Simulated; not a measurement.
FeBiO$_{3}$:
```yaml
crystal:
  lattice:
    - [2.78884, 1.61014, 4.62222]
    - [-2.78884, 1.61014, 4.62222]
    - [0.00000, -3.22028, 4.62222]
  atoms:
    - { symbol: Fe, position: [0.77822, 0.77822, 0.77822] }
    - { symbol: Fe, position: [0.27822, 0.27822, 0.27822] }
    - { symbol: Bi, position: [0.50008, 0.50008, 0.50008] }
    - { symbol: Bi, position: [0.00008, 0.00008, 0.00008] }
    - { symbol: O, position: [0.56608, 0.10586, 0.97282] }
    - { symbol: O, position: [0.10586, 0.97282, 0.56608] }
    - { symbol: O, position: [0.97282, 0.56608, 0.10586] }
    - { symbol: O, position: [0.47282, 0.60586, 0.06608] }
    - { symbol: O, position: [0.06608, 0.47282, 0.60586] }
    - { symbol: O, position: [0.60586, 0.06608, 0.47282] }
```
The run is spin-polarised; directions of the spins, atom by atom: ↑ ↓ 0 0 0 0 0 0 0 0.

Relaxed with r²SCAN.

**Question.** Give the Bader charges and basin volumes of the independent atoms, DFT-r²SCAN with PAW potentials.

**Answer.** 

| atom | Bader charge (e) | Bader volume (Å³) |
|---|---|---|
| Fe1 | +1.82 | 7.8 |
| Bi3 | +1.96 | 17.7 |
| O5 | -1.26 | 12.3 |

Space group R3c. Symmetry was held in the r²SCAN relaxation, as lowered by the spin order. Magnetic state: antiferromagnetic, chosen from 4 collinear starts compared on coarse meshes (ties went to the first, and starts can fall back to one state), not a proven ground state. Textbook magnetic order: antiferromagnetic. Other orbital occupations within this spin state were not tried. No Hubbard U is applied. Spin–orbit coupling is left out wherever it is not named.

Potentials: the later of the program's two PAW sets.
